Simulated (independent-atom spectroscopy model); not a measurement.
## X-ray reflectivity of Sn / Nb / Rh / SnO₂ / GaAs

Calculated: specular X-ray reflectivity by Parratt recursion with Névot-Croce roughness and Henke factors; no beam divergence or background; θ is the grazing angle of incidence, not 2θ. Photon energy 10000 eV; layers from the top.

| layer | density (g/cm³) | thickness (nm) | roughness of its top (nm) |
| --- | --- | --- | --- |
| Sn | 7.19 | 3.54 | 0.33 |
| Nb | 7.34 | 10.9 | 0.57 |
| Rh | 12.28 | 2.08 | 0.69 |
| SnO₂ | 6.89 | 5.87 | 0.28 |
| GaAs | 5.32 | substrate | 0.83 |

(θ (°), log₁₀ R): (0.090, -0.02), (0.130, -0.03), (0.170, -0.04), (0.210, -0.06), (0.250, -0.09), (0.290, -0.18), (0.330, -0.87), (0.370, -1.20), (0.410, -1.06), (0.450, -1.51), (0.490, -2.67), (0.530, -2.44), (0.570, -1.81), (0.610, -1.75), (0.650, -2.09), (0.690, -3.11), (0.730, -2.64), (0.770, -2.24), (0.810, -2.27), (0.850, -2.64), (0.890, -3.63), (0.930, -3.69), (0.970, -2.97), (1.010, -2.82), (1.050, -2.97), (1.090, -3.50), (1.130, -5.43), (1.170, -3.62), (1.210, -3.30), (1.250, -3.38), (1.290, -3.84), (1.330, -5.70), (1.370, -4.23), (1.410, -3.83), (1.450, -3.85), (1.490, -4.21), (1.530, -5.23), (1.570, -4.73), (1.610, -4.22), (1.650, -4.16), (1.690, -4.44), (1.730, -5.34), (1.770, -5.16), (1.810, -4.52), (1.850, -4.40), (1.890, -4.61), (1.930, -5.33), (1.970, -5.87), (2.010, -4.90), (2.050, -4.67), (2.090, -4.78), (2.130, -5.27), (2.170, -7.94), (2.210, -5.38), (2.250, -4.99), (2.290, -4.99), (2.330, -5.32), (2.370, -6.44), (2.410, -5.99), (2.450, -5.35)

The reflectivity stays below one half from 0.33° on. Away from its ends the grid shows 11 minima deeper than 0.02 in log₁₀ R, and log₁₀ R is -5.4 at 2.45°. Above the critical angle this step would barely resolve the fastest fringes.
